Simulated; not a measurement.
Input:

K2S:
```cif
data_K4S2
_chemical_formula_sum 'S2 K4'
_space_group_name_H-M_alt 'P 1'
_space_group_IT_number 1
_cell_length_a 5.12608
_cell_length_b 5.12608
_cell_length_c 6.78477
_cell_angle_alpha 90.000
_cell_angle_beta 90.000
_cell_angle_gamma 120.000
loop_
_space_group_symop_operation_xyz
  'x, y, z'
loop_
_atom_site_label
_atom_site_type_symbol
_atom_site_fract_x
_atom_site_fract_y
_atom_site_fract_z
_atom_site_occupancy
S1 S 0.33333 0.66667 0.25000 1
S2 S 0.66667 0.33333 0.75000 1
K1 K 0.00000 0.00000 0.00000 1
K2 K 0.00000 0.00000 0.50000 1
K3 K 0.66667 0.33333 0.25000 1
K4 K 0.33333 0.66667 0.75000 1
```

This is the LDA-relaxed structure.

Question: All from DFT-LDA with PAW potentials, unless another level is named. Estimate the static dielectric constant ε0 (ions relaxed, cell fixed).

Answer: 9.78 (xx = yy), 26.9 (zz).

Question: Predict the electronic dielectric constant ε∞ (DFPT).

Answer: 3.88 (xx = yy), 3.78 (zz).

Space group P6_3/mmc. The workflow started from an entry of the Crystallography Open Database (COD), which files this formula under 2 space groups. Whether it is the stable phase at ambient conditions was not checked. The cell was relaxed with LDA under the symmetry of its start; phonons on a q-mesh show weakly imaginary modes. The volume moved by -35 % from the start of the relaxation. The volume fell by over 15 % from the filed cell, which may lack light atoms or belong to other conditions.

Potentials: the later of the program's two PAW sets.
